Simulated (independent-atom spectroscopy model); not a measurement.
# X-ray reflectivity of Ag / PbS / CuO / SiO₂ / Si

Simulated: specular X-ray reflectivity by Parratt recursion with Névot-Croce roughness and Henke factors; no beam divergence or background; θ is the grazing angle of incidence, not 2θ. Photon energy 17479.3 eV; layers from the top.

```
layer  density (g/cm³)  thickness (nm)  roughness of its top (nm)
   Ag            10.46            2.49                       0.69
  PbS              7.1            1.98                       0.59
  CuO             6.13            6.94                       0.66
 SiO₂             2.13            5.83                       0.36
   Si             2.33       substrate                       0.36
```

| θ (°) | log₁₀ R |
| --- | --- |
| 0.08 | -0.02 |
| 0.11 | -0.04 |
| 0.14 | -0.11 |
| 0.17 | -0.29 |
| 0.2 | -0.78 |
| 0.23 | -1.58 |
| 0.26 | -1.43 |
| 0.29 | -1.37 |
| 0.32 | -1.55 |
| 0.35 | -1.90 |
| 0.38 | -2.36 |
| 0.41 | -2.52 |
| 0.44 | -2.40 |
| 0.47 | -2.41 |
| 0.5 | -2.61 |
| 0.53 | -3.04 |
| 0.56 | -3.81 |
| 0.59 | -3.87 |
| 0.62 | -3.55 |
| 0.65 | -3.55 |
| 0.68 | -3.80 |
| 0.71 | -4.35 |
| 0.74 | -5.53 |
| 0.77 | -4.83 |
| 0.8 | -4.48 |
| 0.83 | -4.52 |
| 0.86 | -4.86 |
| 0.89 | -5.38 |
| 0.92 | -5.15 |
| 0.95 | -4.91 |
| 0.98 | -4.91 |
| 1.01 | -5.15 |
| 1.04 | -5.68 |
| 1.07 | -6.32 |
| 1.1 | -5.76 |
| 1.13 | -5.45 |
| 1.16 | -5.39 |
| 1.19 | -5.54 |
| 1.22 | -5.88 |
| 1.25 | -6.32 |

The reflectivity stays below one half from 0.2° on. Away from its ends the grid shows 6 minima deeper than 0.02 in log₁₀ R, and log₁₀ R is -6.3 at 1.25°. Above the critical angle this step would barely resolve the fastest fringes.
